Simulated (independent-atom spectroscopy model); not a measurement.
Simulated ion backscattering from a thin film (Rutherford cross sections with L'Ecuyer screening, mean atomic weights, no energy loss or resonances); ideal resolution, and atoms about as light as the ion give no peak. Conditions: 1 MeV ⁴He ions, scattering angle 170°.

Question: Every element of the compound shows at least one peak. Which elements are present, and in what ratio?

| energy (keV) | relative intensity |
| --- | --- |
| 702 | 42.8 |
| 748 | 60.9 |
| 803 | 100.0 |

In this model the signal per atom, relative to the largest, is 0.428 for the peak at 702, 0.609 for the peak at 748, 1.00 for the peak at 803.

Answer: ScMnGe. Assignments: 702 Sc, 748 Mn, 803 Ge. Intensity over signal per atom gives Sc 42.8/0.428 ≈ 100, Mn 60.9/0.609 ≈ 100, Ge 100.0/1.00 ≈ 100, in the ratio 1 : 1 : 1.
